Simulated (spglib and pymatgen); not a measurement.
**Al₂Au in Fm-3m**

Space group Fm-3m (No. 225); a = b = c = 6.0047 Å, α = β = γ = 90.00°

| atom | site | symmetry | x | y | z |
|---|---|---|---|---|---|
| Al | 8c | -43m | 0.2500 | 0.2500 | 0.2500 |
| Au | 4a | m-3m | 0.0000 | 0.0000 | 0.0000 |

Question: How many optical modes are there at Γ, of which symmetry, and which show in IR and Raman spectra?

Answer: Point group m-3m, 3 atoms in the primitive cell, 9 modes. Γ = T2g + 2T1u. Acoustic: T1u. IR active: T1u. Raman active: T2g. Silent: none. (Labels as in phonopy's character tables, standard setting.)

The structure is the DFT-relaxed one (GGA, GGA+U or r2SCAN) of Materials Project entry mp-2647. Worked out with spglib and pymatgen to 0.01 Å.
